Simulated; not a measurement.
ZnSiP2 (chalcopyrite)

```xyz
8
Lattice="-2.7093 2.7093 5.2697 2.7093 -2.7093 5.2697 2.7093 2.7093 -5.2697" Properties=species:S:1:pos:R:3 pbc="T T T"
Zn     0.0000     2.7093     2.6349
Zn     0.0000     0.0000     0.0000
Si     2.7093     0.0000     2.6349
Si     0.0000     0.0000     5.2697
P      1.3547     1.4484    -1.3174
P      1.3547     1.2610     3.9523
P      3.9703     1.3547     1.3174
P     -1.2610     1.3547     6.5871
```

The slice is a (001) plane (indices of the conventional cell) through the point (0.750, 0.250, 0.500) (fractional), spanned by u = [101] and v = [011] in vectors of this cell: u (5.42 Å) and v (5.42 Å, at 90° to u). It covers one period; positions are fractions (u, v).

All values below come from PBE (plane waves to 420 eV, PAW, scalar-relativistic). k mesh 9×9×9. Near the nuclei the fields are pseudised (PAW); where an atom keeps semicore shells as valence, they peak there. Relaxed ZnSiP2 has the space group of a phase filed in the COD or a table of measured cells, and wasn't matched to it further. ZnSiP2 was relaxed with its symmetry unable to fall.

Predict the map of the electrostatic potential energy of an electron, from the cell's mean on the slice.


```
|xxxxxx+#%@@@@@@@@@@@%#=xxxxx|
|xxxxx.+#%@@@@@@@@@@@%#+.xxxx|
|xxxxx=*#%%@@@@@@@@@%%#*=xxxx|
|xxxx-+*#%%%%@@@@@%%%##*+-xxx|
|xx.-+**###%%%%%%%%%###**+=.x|
|==+******###########******+=|
|######*******+++*******#####|
|%%%%##***++=-:::-=++***#%%%%|
|@@@%%##*+=-. xxx  -=+*##%%@@|
|@@@@%%#*+- xxxxxxx -+*#%%@@@|
|@@@@%%#*= xxxxxxxxx.=*#%%@@@|
|@@@@@%#*- xxxxxxxxx -*#%@@@@|
|@@@@@%#+:xxxxxxxxxxx:+#%@@@@|
|@@@@@%#+:xxxxxxxxxxx:+#%@@@@|
|@@@@@%#+:xxxxxxxxxxx:+#%@@@@|
|@@@@@%#*- xxxxxxxxx -*#%@@@@|
|@@@@%%#*=.xxxxxxxxx =*#%%@@@|
|@@@@%%#*+- xxxxxxx -+*#%%@@@|
|@@@%%##*+=-  xxx .-=+*##%%@@|
|%%%%%#***++=-:::-=++***##%%%|
|######*******+++*******#####|
|==+******###########******+=|
|xx.=+**###%%%%%%%%%###**+=.x|
|xxxx-+*##%%%@@@@@%%%%#*+-xxx|
|xxxxx=*#%%@@@@@@@@@%%#*=xxxx|
|xxxxx.+#%@@@@@@@@@@@%#+.xxxx|
|xxxxxx=#%@@@@@@@@@@@%#=xxxxx|
|xxxxxx=#%@@@@@@@@@@@%#=xxxxx|
```
Scale: ten equal steps from 0.00 (start of ' ') to 8.77 (end of '@'), in the order ' .:-=+*#%@'. Values: electrostatic potential energy of an electron, from the cell's mean, in eV. The map has 28 points along u (one character each, u = 0 at the left) and 28 along v (v = 0 in the bottom row). Points within 1 Å of a nucleus are blanked (x), as the pseudised field means little there. Values under 0 eV are set to 0. The zero, the cell's mean, hangs on the PAW cores.
